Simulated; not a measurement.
**PaS (PbO-type structure)**

Level of theory: DFT, PBE, scalar-relativistic, collinear spin; plane waves to 420 eV with PAW datasets, Γ-centred 6×6×10 mesh, 0.05 eV Gaussian smearing. The datasets are the program's generated set soft_2.

```
CELL_PARAMETERS angstrom
5.39368 0.00000 0.00000
0.00000 5.39368 0.00000
0.00000 0.00000 3.60441
ATOMIC_POSITIONS crystal
Pa 0.50000 0.00000 0.09047
Pa 0.00000 0.50000 0.90953
S 0.00000 0.00000 0.00000
S 0.50000 0.50000 0.00000
```

This is a trial structure: such lanthanide and actinide compounds mostly take the rock-salt structure.

The geometry is fixed. Moments are started on Pa in several ways. Signs follow the order of those atoms. q is the propagation vector of an order in a doubled cell, in units of this cell's reciprocal vectors; doubled cells take an equivalent mesh or are counted from a ferromagnetic run in the same cell, unless said otherwise. Energies count from the first row, the state in which the cell was relaxed.

The starts:
- ferromagnetic
- no spin polarisation
- antiferromagnetic in the cell, signs +-
- antiparallel, q = (0, 0, 1/2), signs ++--

(1) Which start ends lowest, and how far above it lies the solution without spin polarisation?

Answer:

(1) No start ends more than 0.5 meV/atom under the solution without spin polarisation, so no stable magnetic order is resolved.

```csv
start,largest typed moment (μB),ΔE (meV/atom),gap on the mesh (eV),P (GPa),final spin moments (μB)
ferromagnetic,1.09*,0.0,metal,-4.3,Pa 0.06
no spin polarisation,0.00,0.0,metal,-4.3,none
"antiferromagnetic in the cell, signs +-",2.00,0.0,metal,-4.3,none
"antiparallel, q = (0, 0, 1/2), signs ++--",2.00,0.0,metal,-4.3,none
```

A star marks runs that didn't start from the typed moments alone: they went on from the state of an earlier run.

The moments vanished in: antiferromagnetic in the cell, signs +-; antiparallel, q = (0, 0, 1/2), signs ++--.

Only orders that fit these small cells were tried, so the real crystal's order may be another.

Spin–orbit coupling is left out. Site moments are of spin, integrated over atomic spheres.

The open shells may stand above their lowest state.

Timing: 5 of the runs behind this (inputs of 4 to 8 atoms) took 13 s to 4.2 min of wall time each (median 2.9 min), on 2 threads (processor not recorded). Of these: PBE single point (3 runs, 4 to 8 atoms), 13 s to 4.2 min each; PBE fixed-volume relaxation (4 atoms), 4 min. Each time covers all that its run computed. The program was a development build.
